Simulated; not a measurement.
SiO2 in space group P4_32_12 (No. 96; Si on 4a, O on 8b), DFT-PBEsol with PAW potentials. The conduction-band minimum lies at Γ, with 1 equivalent valley. Second derivatives d²E/dk² of the lowest band at one valley (eV·Å²), along Cartesian directions:

| direction | d²E/dk² |
|---|---|
| [100] | 14.13 |
| [010] | 14.13 |
| [001] | 14.18 |
| [110] | 14.13 |
| [101] | 14.15 |
| [011] | 14.15 |

Q: Find the principal effective masses, the density-of-states mass and the conductivity mass.

A: Off-diagonal terms follow from H_xy = H[110] − (H_xx + H_yy)/2, and m*/mₑ = 7.620 eV·Å² over each eigenvalue: 0.54, 0.54, 0.54. One valley's DOS mass (m₁m₂m₃)^(1/3) = 0.54, conductivity mass 3/(Σ 1/mᵢ) = 0.54 mₑ.

Q: What effective density of states Nc follows at 300 K for parabolic valleys?

A: Nc = 2.509e19 × 1 × (0.54)^(3/2) ≈ 1.0e19 cm⁻³.

The first step of the workflow began from a Materials Project structure, measured or hypothetical; the Crystallography Open Database files this formula in space group No. 96, but the cells were not matched. It is not the phase usual at ambient conditions (space group No. 92, 152, 154). The cell was relaxed with PBEsol under the symmetry of its start; whether a distortion lowers the energy is not shown.

Potentials: the earlier of the program's two PAW sets. The files were generated under PBE; for other functionals the program regenerates the frozen cores, and for LDA and PBEsol the local potential too.

Edges and masses are those of Kohn–Sham bands, whose gap is no quasiparticle gap.
